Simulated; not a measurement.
**Trial structures of Cs2LiI3**

Cs2LiI3 was placed in 8 structures, borrowed from other compounds or built from prototypes, and relaxed with PBEsol and then r2SCAN+rVV10 in a PAW code, symmetry kept. Energies are static, from a final single point; gaps are the least over its mesh and special points. Simulated, non-magnetic, generated structures, which need not be known phases.

```
                  start  ends in  volume (Å³/atom)  energy, r2SCAN+rVV10 (meV/atom)  gap, r2SCAN+rVV10 (eV)    shaken (PBEsol)
  Y2Cu3Si type (No. 25)     Pmm2             48.64                               12                    3.87  returns (6 atoms)
Sn2GeTe3 type (No. 164)    P-3m1             44.62                               19                    4.08       falls 62 meV
Li2GaCu3 type (No. 166)     R-3m             44.03                              132                    3.34      falls 129 meV
  Cu2GeS3 type (No. 44)     Immm             47.54                                0                    3.77  returns (6 atoms)
  Ca2CuO3 type (No. 71)     Immm             47.53                                0                    3.77  returns (6 atoms)
  Sr2PdO3 type (No. 71)     Immm             47.55                                0                    3.77  returns (6 atoms)
  Li2CeO3 type (No. 65)     Cmmm             48.71                               95                    3.49       falls 76 meV
 K2NaCl3 type (No. 164)    P-3m1             44.64                               19                    4.08       falls 62 meV
```
Energies count from the lowest cell; the last column tells what a randomly displaced small cell does when relaxed without symmetry, which tests only the distortions that fit it.

Of the symmetric cells the lowest is the one started from Ca2CuO3 type (No. 71), which ends in Immm (No. 71), 12 meV an atom below the next (Y2Cu3Si type (No. 25)). With PBEsol alone and the shaken cells counted, the lowest of the cells computed is the shaken one from K2NaCl3 type (No. 164) (I-4m2), about 37 meV an atom below the lowest symmetric cell, that from Ca2CuO3 type (No. 71). Other structures, not tried here, could lie lower.

The start from Sr2PdO3 type (No. 71), Cu2GeS3 type (No. 44) relaxes into the same structure as Ca2CuO3 type (No. 71). The start from K2NaCl3 type (No. 164) relaxes into the same structure as Sn2GeTe3 type (No. 164). The falls are PBEsol's, in meV an atom on the shaken cell's own mesh; a cell that falls isn't a minimum, and its place in the table may change once it distorts.

The cells in order of energy (the first three):
- Ca2CuO3 type (No. 71): Immm, 47.53 Å³ an atom. Cs has 7 I at 3.82–3.87 Å; Li has 4 I at 2.92–2.93 Å; I has 2 Li at 2.93 Å and 4 Cs at 3.84 Å; I has 1 Li at 2.92 Å and 5 Cs at 3.82–3.87 Å.
- Y2Cu3Si type (No. 25): Pmm2, 48.64 Å³ an atom. Around Cs lie 8 I at 3.86–4.12 Å; around Cs lie 6 I at 3.77–3.79 Å; around Li lie 3 I at 2.61–2.74 Å; around I lie 6 Cs at 3.79–3.87 Å; around I lie 2 Li at 2.74 Å and 4 Cs at 4.11–4.12 Å; around I lie 1 Li at 2.61 Å and 4 Cs at 3.77 Å.
- Sn2GeTe3 type (No. 164): P-3m1, 44.62 Å³ an atom. Around Cs lie 6 I at 3.76–3.77 Å; around Li lie 6 I at 3.20 Å; around I lie 3 Li at 3.20 Å and 3 Cs at 3.77 Å; around I lie 6 Cs at 3.76 Å.

The lowest symmetric cell:
```yaml
crystal:
  lattice:
    - [-2.52505, 2.93356, 9.62536]
    - [2.52505, -2.93356, 9.62536]
    - [2.52505, 2.93356, -9.62536]
  atoms:
    - { symbol: Cs, position: [0.84985, 0.34985, 0.50000] }
    - { symbol: Cs, position: [0.15015, 0.65015, 0.50000] }
    - { symbol: Li, position: [0.50000, 0.00000, 0.50000] }
    - { symbol: I, position: [0.00000, 0.00000, 0.00000] }
    - { symbol: I, position: [0.34850, 0.84850, 0.50000] }
    - { symbol: I, position: [0.65150, 0.15150, 0.50000] }
```

No spin-orbit coupling is included; it can move band edges with weight on the heavy atoms by tenths of an eV.

Wall-clock times with 6 atoms in the input: r2SCAN+rVV10 single point (8 runs), 19 s to 4.6 min each; PBEsol relaxation (16 runs), 21 s to 8.1 min each; r2SCAN+rVV10 relaxation (8 runs), 61 s to 8.1 min each. They ran on 2 threads of various AMD EPYC, Arm Neoverse and Intel Xeon processors. Launch command: `dft run input.yaml --threads 2 --pin off --max-ram 2211MiB --backend cpu --events-out ev --progress --plain --runs-dir out`. Each time covers all that its run computed. The hosts were shared, and the program was a development build.
